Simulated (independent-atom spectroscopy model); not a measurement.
**HoB₄Rh: calculated X-ray and electron spectroscopy data**

Density 8.526 g/cm³ (from a DFT-relaxed cell); formula mass 311 g/mol; mass fractions Ho 53.0 %, B 13.9 %, Rh 33.1 %.

**Photoelectron survey.** Simulated without chemical shifts from Dirac-Slater cross sections, dipole angular factors and TPP-2M paths; analyser transmission is flat. The TPP-2M gap parameter is set to 0, which shortens the paths if the solid is an insulator. Listed are full shells bound by more than 14 eV, with kinetic energy above 150 eV and area above 1 % of the strongest (a doublet is listed only if both partners pass the cuts on binding and kinetic energy, and then whole if its stronger partner passes 1 %); Auger lines and the 2s levels of N, O and F are left out, and shallow levels are bands in real solids.

Conditions: photon energy 1486.7 eV, 90° between source and analyser.

```csv
binding energy (eV),assignment,relative intensity
24.1,Ho 5p3/2,5.4
30.8,Ho 5p1/2,2.6
47.3,Rh 4p3/2,11.0
49.3,Ho 5s,2.9
50.5,Rh 4p1/2,5.6
81.4,Rh 4s,5.5
160.0,Ho 4d,100.0
188.0,B 1s,17.9
307.2,Rh 3d5/2,61.6
308.2,Ho 4p3/2,34.8
311.9,Rh 3d3/2,42.6
343.5,Ho 4p1/2,15.2
432.4,Ho 4s,13.0
496.5,Rh 3p3/2,51.5
521.3,Rh 3p1/2,25.4
628.1,Rh 3s,18.8
```

**X-ray optical constants.** With n = 1 − δ + iβ, δ and β are computed by summing Henke factors over the formula unit; they are rough near edges. The attenuation length counts photoabsorption alone, and no critical angle is given where β exceeds 0.3 δ.

```
hν (eV)          δ          β  attenuation length (μm)  critical angle (°)
    277  7.798e-03  4.698e-03                   0.0758                   –
    318  5.591e-03  3.478e-03                   0.0892                   –
 1486.7  4.891e-04  2.400e-04                    0.276                   –
 4510.8  7.080e-05  1.085e-05                     2.02               0.682
   5030  5.716e-05  7.361e-06                     2.66               0.613
   5940  4.090e-05  4.051e-06                     4.10               0.518
12398.4  9.657e-06  7.788e-07                     10.2               0.252
17479.3  4.874e-06  2.209e-07                     25.6               0.179
22162.9  2.996e-06  9.115e-08                     48.8               0.140
```

The total electron density is 2.18 per Å³.
